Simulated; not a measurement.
This is a known allotrope of Hf, reached from a generated start. Known forms of Hf include space group No. 194.

One stationary structure of Hf. Calculation: PBE (plane waves to 420 eV, PAW, scalar-relativistic).

```
CELL_PARAMETERS angstrom
     -1.77300     1.77300     1.77300
      1.77300    -1.77300     1.77300
      1.77300     1.77300    -1.77300
ATOMIC_POSITIONS crystal
  Hf 0.00000 0.00000 0.00000
```

Q: Find the space group and the Wyckoff positions (tolerance 0.01 Å).

A: Space group Im-3m (No. 229); a = 3.546 Å, b = 3.546 Å, c = 3.546 Å, α = 90.00°, β = 90.00°, γ = 90.00°

```tsv
atom	site	symmetry	x	y	z
Hf	2a	m-3m	0.0000	0.0000	0.0000
```

This is the bcc (W type).

Q: Give the shortest distances between elements (the closest pairs, up to four, under 3.6 Å).

A: Hf–Hf 3.07 Å.

```yaml
volume_per_atom: 22.29 Å³
band_gap: no gap (metallic)
Density of states at the Fermi level: about 1.9 states/eV/atom (0.05 eV Fermi–Dirac broadening, 18×18×18 k-mesh)
```

No spin polarisation in the result.

The run could not lose the symmetry of its start.
